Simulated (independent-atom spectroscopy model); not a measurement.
**X-ray reflectivity of SiC / InP**

Model calculation of the specular X-ray reflectivity by Parratt recursion with Névot-Croce roughness and Henke factors; no beam divergence or background; θ is the grazing angle of incidence, not 2θ. Photon energy 8047.8 eV; layers from the top.

| layer | density (g/cm³) | thickness (nm) | roughness of its top (nm) |
| --- | --- | --- | --- |
| SiC | 3.16 | 5.06 | 0.47 |
| InP | 4.81 | substrate | 0.13 |

(θ (°), log₁₀ R): (0.100, -0.01), (0.150, -0.02), (0.200, -0.03), (0.250, -0.06), (0.300, -0.34), (0.350, -1.19), (0.400, -1.78), (0.450, -2.28), (0.500, -2.70), (0.550, -2.94), (0.600, -3.00), (0.650, -2.99), (0.700, -2.99), (0.750, -3.00), (0.800, -3.04), (0.850, -3.10), (0.900, -3.18), (0.950, -3.28), (1.000, -3.41), (1.050, -3.55), (1.100, -3.72), (1.150, -3.92), (1.200, -4.15), (1.250, -4.42), (1.300, -4.73), (1.350, -5.00), (1.400, -5.09), (1.450, -4.99), (1.500, -4.85), (1.550, -4.74), (1.600, -4.67), (1.650, -4.64), (1.700, -4.65), (1.750, -4.68), (1.800, -4.74), (1.850, -4.82), (1.900, -4.93), (1.950, -5.08), (2.000, -5.26), (2.050, -5.49), (2.100, -5.80), (2.150, -6.25), (2.200, -7.09), (2.250, -7.74), (2.300, -6.63), (2.350, -6.23), (2.400, -6.01), (2.450, -5.88), (2.500, -5.81), (2.550, -5.78)

The reflectivity stays below one half from 0.3° on. Away from its ends the grid shows 2 minima deeper than 0.02 in log₁₀ R, and log₁₀ R is -5.8 at 2.55°.
